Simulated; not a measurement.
Input and command of a calculation (plane waves; scalar-relativistic PAW potentials unless the input names others):

```yaml
crystal:
  lattice:
    - [0.0, 3.6794392645, 3.6794392645]
    - [3.6794392645, 0.0, 3.6794392645]
    - [3.6794392645, 3.6794392645, 0.0]
  atoms:
    - { symbol: K, position: [0.75, 0.75, 0.75] }
    - { symbol: K, position: [0.25, 0.25, 0.25] }
    - { symbol: Pt, position: [0.0, 0.0, 0.0] }
basis:
  ecutwfc: 500
kpoints:
  mp_grid: { grid: [6, 6, 6] }
hamiltonian:
  xc: r2scan
  hubbard: { sites: [{ species: Pt, l: d, u_eff: 40.0 }] }
scf:
  occupations: { method: gaussian, width: 0.02 }
  max_iter: 60
output:
  forces: true
  eigenvalues: true
  stress: true
```

```bash
dft run input.yaml --threads 1 --pin off --max-ram 1331MiB --backend cpu --events-out ev --progress --plain --runs-dir out
```

Abridged log:
```
Basis set: ecut = 500 eV, 2637 PW (Γ), exchange–correlation on 160×160×160 points (64 copies of the dense FFT grid, shifted against one another)
Bands: 22, of which v1, the nominal top of the filled ones, is band 18 counted from 1 (17 counted from 0)
Symmetry: 48 space group operations
k-points: 16 of 216
SCF iter   1: F=—  HF=-15618.211162 eV  |F-HF|=—  |Δ(HF+E_count)|=         —  Δρ=3.12e-2  dr2=1.08e0  dr2_τ=4.99e-2  ethr=2.98e-3  ⟨swp⟩=1.0  Hψ=2040  notcnv=0
SCF iter   2: F=—  HF=-15619.284379 eV  |F-HF|=—  |Δ(HF+E_count)|=    1.07e0  Δρ=8.51e-3  dr2=1.45e-1  dr2_τ=3.11e-2  ethr=2.98e-3  ⟨swp⟩=2.9  Hψ=656  notcnv=0
SCF iter   3: F=—  HF=-15619.782449 eV  |F-HF|=—  |Δ(HF+E_count)|=   4.98e-1  Δρ=6.79e-3  dr2=5.64e-2  dr2_τ=2.12e-2  ethr=4.03e-4  ⟨swp⟩=2.9  Hψ=738  notcnv=0
SCF iter   4: F=—  HF=-15619.771399 eV  |F-HF|=—  |Δ(HF+E_count)|=   1.11e-2  Δρ=6.32e-4  dr2=2.75e-4  dr2_τ=4.12e-4  ethr=1.57e-4  ⟨swp⟩=2.9  Hψ=714  notcnv=0
SCF iter   5: F=—  HF=-15619.771635 eV  |F-HF|=—  |Δ(HF+E_count)|=   2.37e-4  Δρ=1.29e-4  dr2=6.58e-6  dr2_τ=1.28e-6  ethr=7.64e-7  ⟨swp⟩=2.0  Hψ=633  notcnv=0
SCF iter   6: F=—  HF=-15619.771628 eV  |F-HF|=—  |Δ(HF+E_count)|=   7.20e-6  Δρ=1.55e-5  dr2=1.14e-7  dr2_τ=2.33e-8  ethr=1.83e-8  ⟨swp⟩=2.4  Hψ=586  notcnv=0
SCF iter   7: F=-15619.771628 eV  HF=-15619.771628 eV  |F-HF|=3.78e-10  |Δ(HF+E_count)|=   2.37e-7  Δρ=1.34e-6  dr2=1.20e-9  dr2_τ=1.99e-10  ethr=2.78e-10  ⟨swp⟩=5.0  Hψ=1393  notcnv=0
SCF 1 converged in 7 iterations: F = -15619.771628 eV  dr2 = 1.20e-9
SCF converged after 7 iterations
Free energy (F): -15619.771628 eV
Harris-Foulkes:  -15619.771628 eV  (|F-HF|=3.78e-10)
Internal energy: -15619.771628 eV  (E = F + TS)
E sigma→0 (E₀):  -15619.771628 eV
Fermi energy:    6.097643 eV
--- Forces (eV/Å), atoms counted from 1 ---
  atom   1  K      0.00000000     0.00000000     0.00000000
  atom   2  K      0.00000000     0.00000000     0.00000000
  atom   3  Pt     0.00000000     0.00000000     0.00000000
--- Stress (GPa, compression-positive) ---
        2.395515       0.000000       0.000000
        0.000000       2.395515       0.000000
        0.000000       0.000000       2.395515
  P = ⅓ Tr σ = 2.3955 GPa (23.955 kbar)
Occupation matrices written to <dir>
```

**Question.** What should be changed?

**Answer.** The fault is an enormous or negative U (hamiltonian.hubbard: not typed → {"sites": [{"species": "Pt", "l": "d", "u_eff": 40.0}]}, the first being the value of the sound run). Setting it back cures it. The run converged all the same, with an energy at zero smearing 677 meV/atom above the reference's (the Hamiltonian itself differs), pressure 2.40 GPa, largest force 0.000 eV/Å, gap on the mesh 1.47 eV, so convergence alone doesn't show that an input is right. A reference run from the same start on usual settings converged with pressure 1.53 GPa, largest force 0.000 eV/Å, gap on the mesh 1.72 eV.

Time and hardware: of two timed runs behind this (inputs of 3 atoms), the shorter took 11 s of wall time and the longer 14 s, on one thread (processor not recorded). For example: r2SCAN single point, 11 s. The program was a development build.
